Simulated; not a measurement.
According to r²SCAN (plane waves, PAW), SiO2 in the tetragonal phase (P4_32_12; Si on 4a, O on 8b) relaxes to a = 4.982 Å, c = 6.920 Å. Si has 4 nearest neighbours from 1.61 Å (tetrahedral); O has 2 nearest neighbours from 1.61 Å (bent). Its formation energy from the elements is -2.98 eV/atom, with no fitted shifts.

It is gapped at this level: 6.35 eV (direct). The valence maximum lies at Γ and the conduction minimum at Γ. HSE06 on the same cell gives 7.51 eV. The electron mass is 0.53 mₑ (isotropic). The hole mass is 1.7, 2.0, 2.0 mₑ (principal values).

An equation-of-state fit gives a bulk modulus of 15.0 GPa. The relaxed-ion elastic constants in GPa are C11 = 58.1, C12 = 4.4, C13 = -8.8, C33 = 46.8, C44 = 75.1, C66 = 27.7. The elastic constants imply a Debye temperature near 560 K. Perturbation theory gives ε∞ = 2.21 (xx = yy), 2.20 (zz). Letting the ions move raises it to ε0 = 4.00 (xx = yy), 3.79 (zz). Born charges are Si +3.34, O -1.67 e. Without the LO–TO term the highest mode at Γ lies at 35.95 THz. Bader charges are Si +3.37, O -1.68 e.

The workflow started from a Materials Project entry (that database holds measured and hypothetical structures alike); the Crystallography Open Database files this formula in space group No. 96, but the cells were not matched. It is not the phase usual at ambient conditions (space group No. 92, 152, 154). The cell was relaxed with r²SCAN under the symmetry of its start; its stability against distortions is not shown here. The references are the lowest solids computed at this level, not always the standard phases (solids in place of the gases).

Potentials: the earlier of the program's two PAW sets. The files were generated under PBE; for other functionals the program regenerates the frozen cores, and for LDA and PBEsol the local potential too.
